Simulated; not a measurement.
## Al2Fe and its competing phases

Computed with DFT PBE, scalar-relativistic, plane waves, PAW. All cells share a 420 eV cutoff and Γ-centred k meshes spaced at most about 0.3 Å⁻¹ (about 0.25 or finer for metals, 2π included). Spin is collinear in cells that carry moments; the others ran without spin or lost their moments.

Energies over the elements count from the elements' standard structures at the same level, with no fitted energy shifts.

Temperature and zero-point effects are left out. The magnetic state reached may not be the lowest.

The competitors are the elements and 6 reference phases of this chemical system (from databases or known types: Al13Fe4, Al3Fe, AlFe, AlFe2, AlFe3, AlFe4), relaxed at the same level; other known phases may be missing.

The candidate was reached from: Hg2Rh type (P4/mmm).

```yaml
crystal:
  lattice:
    - [4.12018, 0.00000, 0.00000]
    - [0.00000, 4.12018, 0.00000]
    - [0.00000, 0.00000, 2.67550]
  atoms:
    - { symbol: Al, position: [0.50000, 0.00000, 0.50000] }
    - { symbol: Al, position: [0.00000, 0.50000, 0.50000] }
    - { symbol: Fe, position: [0.00000, 0.00000, 0.00000] }
```

The lowest competing mixture at this composition:

| phase | space group | source | share of atoms | ΔE_f (eV/atom) |
| --- | --- | --- | --- | --- |
| AlFe | Pm-3m (No. 221) | Materials Project | 0.3704 | -0.316 |
| Al13Fe4 | C2/m (No. 12) | Materials Project | 0.6296 | -0.322 |

**Question.** What are the hull's energy here, the candidate's formation energy and its margin?

**Answer.** The hull lies at -0.320 eV/atom, the weighted sum of the last column. The candidate has -0.274 eV/atom, which is 46 meV/atom above it. The candidate matches no cell in the subsets of the Crystallography Open Database and the Materials Project at hand. Such a margin is small enough for a metastable phase. Checks: no imaginary mode on a 2×2×4 q mesh.
